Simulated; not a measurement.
Cs2KYBr6 in space group Fm-3m (No. 225; K on 4b, Cs on 8c, Y on 4a, Br on 24e) under volume change, the unnamed program at the r²SCAN level (PAW), atoms relaxed at each volume in a fixed cubic cell.

| V (Å³/atom) | E − E(relaxed) (meV/atom) | P (GPa) | gap on the k-mesh (eV) |
|---|---|---|---|
| 37.093 | 19.7 | 1.90 | 4.86 |
| 38.316 | 8.2 | 1.14 | 4.86 |
| 39.539 | 1.9 | 0.51 | 4.87 |
| 40.761 | 0.0 | 0.00 | 4.87 |
| 41.984 | 1.7 | -0.42 | 4.87 |
| 43.207 | 6.2 | -0.76 | 4.87 |
| 44.430 | 13.1 | -1.03 | 4.86 |

What does a third-order Birch–Murnaghan fit give for V₀, B₀ and B′?

V₀ = 40.76 Å³/atom, B₀ = 15.4 GPa, B′ = 5.7.

The first step of the workflow began from a Materials Project structure, measured or hypothetical; the Crystallography Open Database copy checked does not list it. Its standing as an ambient phase is unchecked. Symmetry was held in the r²SCAN relaxation; whether a distortion lowers the energy is not shown. The run is not spin-polarised. Spin–orbit coupling is left out wherever it is not named.

Potentials: the later of the program's two PAW sets.
